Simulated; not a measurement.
TaAs2 in space group C2/m (No. 12; Ta on 4i, As on 4i, As on 4i) at seven volumes, LDA in a plane-wave PAW code, shape and atoms relaxed at each. One row is withheld.

```csv
V (Å³/atom),P (GPa)
15.736,17.53
16.254,10.74
16.773,4.94
17.292,0.00
17.811,?
18.329,-7.77
18.848,-10.80
```

Q: Fit the shown pressures and predict the withheld one.

A: Third-order Birch–Murnaghan: P = (3/2)B₀(x^(7/2) − x^(5/2))[1 + (3/4)(B′ − 4)(x − 1)] with x = (V₀/V)^(2/3). Least squares on the six rows gives V₀ = 17.293 Å³/atom, B₀ = 151.3 GPa, B′ = 4.35. At V = 17.811, x = 0.9805 and P = -4.19 GPa. The run itself gave -4.20 GPa.

The first step of the workflow began from a Materials Project structure, measured or hypothetical; the Crystallography Open Database copy checked does not list it. Its standing as an ambient phase is unchecked. The cell was relaxed with LDA under the symmetry of its start; whether a distortion lowers the energy is not shown. No spin polarisation was allowed. Scalar-relativistic: spin–orbit coupling is off unless named, which matters more the heavier the elements.

Potentials: the later of the program's two PAW sets.
